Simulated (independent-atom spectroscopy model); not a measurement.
**Electron backscattering and penetration of LuNi₄As₂**

Material: LuNi₄As₂, density 9.81 g/cm³ (from a DFT-relaxed cell). Monte Carlo simulation with 6000 electron tracks, free-atom Dirac elastic cross sections and the Joy-Luo stopping power; no straggling, secondaries or channelling.

Beam tilt 30° from the normal.

```csv
beam (keV),backscatter coefficient,mean exit energy / beam energy,depth holding 99 % of tracks (nm),median deposition depth (nm),radius holding 90 % of exits (nm)
2,0.38,0.70,29,7.6,14
3,0.39,0.71,48,14,25
20,0.41,0.73,930,270,520
```

Run: 0.62 s of CPU time on 1 thread of Intel(R) Xeon(R) Processor @ 2.60GHz (shared host), peak memory 0.87 GiB.
